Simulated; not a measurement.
Simulated powder pattern, Cu Kα, λ = 1.54184 Å (kinematic, ideal powder, no thermal factors, no anomalous dispersion; the 30 strongest lines at most, above 1 %, up to 2θ = 90°):

| 2θ (°) | I/Imax (%) |
|---|---|
| 27.27 | 100 |
| 31.59 | 46 |
| 45.29 | 41 |
| 53.67 | 45 |
| 56.27 | 12 |
| 65.98 | 6.5 |
| 72.79 | 18 |
| 75.00 | 15 |
| 83.65 | 14 |

The pattern belongs to a structure relaxed with PBE (plane waves, PAW).

**Question.** Which of these materials gives this?
A. BeTe, zinc blende
B. GaN, P4/nmm (Ga on 2c, N on 2a)
C. CuI, zinc blende
D. O, fcc (Cu type)

**Answer.** A, BeTe, zinc blende

**Question.** Give the lattice parameters.

**Answer.** a = 5.664 Å.

Space group F-43m (zinc blende). The PBE relaxation kept the symmetry of its start; of distortions, only those at the zone centre were tested. The volume moved by 30 % from the start of the relaxation. Scalar-relativistic: spin–orbit coupling is off unless named, which matters more the heavier the elements.

Potentials: the later of the program's two PAW sets.
